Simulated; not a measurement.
ZrH₂:
```yaml
crystal:
  lattice:
    - [-1.76083, 1.76083, 2.21500]
    - [1.76083, -1.76083, 2.21500]
    - [1.76083, 1.76083, -2.21500]
  atoms:
    - { symbol: H, position: [0.75000, 0.25000, 0.50000] }
    - { symbol: H, position: [0.25000, 0.75000, 0.50000] }
    - { symbol: Zr, position: [0.00000, 0.00000, 0.00000] }
```

Relaxed with r²SCAN.

**Question.** Give the Bader charges and basin volumes of the independent atoms, r²SCAN (plane waves, PAW).

**Answer.** 

```tsv
atom	Bader charge (e)	Bader volume (Å³)
H1	-0.80	6.6
Zr3	+1.60	14.3
```

Space group I4/mmm. The workflow started from an entry of the Crystallography Open Database (COD). Whether it is the stable phase at ambient conditions was not checked. The r²SCAN relaxation kept the symmetry of its start; whether a distortion lowers the energy is not shown. The run is not spin-polarised.

Potentials: the later of the program's two PAW sets.
